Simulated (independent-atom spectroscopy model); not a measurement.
Peak areas are calculated for a homogeneous solid (computed cross sections, dipole angular factors, TPP-2M paths, tabulated binding energies of the elements, no chemical shifts). The TPP-2M gap parameter is set to 0, which shortens the paths if the solid is an insulator. Listed are full shells bound by more than 14 eV, with kinetic energy above 150 eV and area above 1 % of the strongest (a doublet is listed only if both partners pass the cuts on binding and kinetic energy, and then whole if its stronger partner passes 1 %); Auger lines and the 2s levels of N, O and F are left out, and shallow levels are bands in real solids. Conditions: photon energy 1486.7 eV, 60° between source and analyser; density 5.581 g/cm³.

**Question.** Every element of the compound shows at least one peak. Which elements are present, and in what ratio?

```
binding energy (eV)  relative intensity
               16.9                 2.7
               17.7                 1.9
               73.5                 5.0
               75.1                19.7
               77.3                10.2
              122.5                11.6
              122.9                 1.5
              200.0                 2.8
              202.0                 1.4
              270.0                 3.1
              443.9                20.5
              451.4                14.1
              532.0                35.8
              665.3                12.1
              703.2                 5.8
              827.2                 3.8
              932.7               100.0
              952.3                50.3
             1096.7                27.5
```

In this model the signal per atom, relative to the largest, is 1.00 for the peak at 443.9, 0.812 for the peak at 932.7, 0.153 for the peak at 270.0, 0.218 for the peak at 532.0.

**Answer.** InCu₆ClO₈. Assignments: 16.9 In 4d5/2, 17.7 In 4d3/2, 73.5 In 4p, 75.1 Cu 3p3/2, 77.3 Cu 3p1/2, 122.5 Cu 3s, 122.9 In 4s, 200.0 Cl 2p3/2, 202.0 Cl 2p1/2, 270.0 Cl 2s, 443.9 In 3d5/2, 451.4 In 3d3/2, 532.0 O 1s, 665.3 In 3p3/2, 703.2 In 3p1/2, 827.2 In 3s, 932.7 Cu 2p3/2, 952.3 Cu 2p1/2, 1096.7 Cu 2s. Intensity over signal per atom gives In 20.5/1.00 ≈ 21, Cu 100.0/0.812 ≈ 120, Cl 3.1/0.153 ≈ 21, O 35.8/0.218 ≈ 160, in the ratio 1 : 6 : 1 : 8.
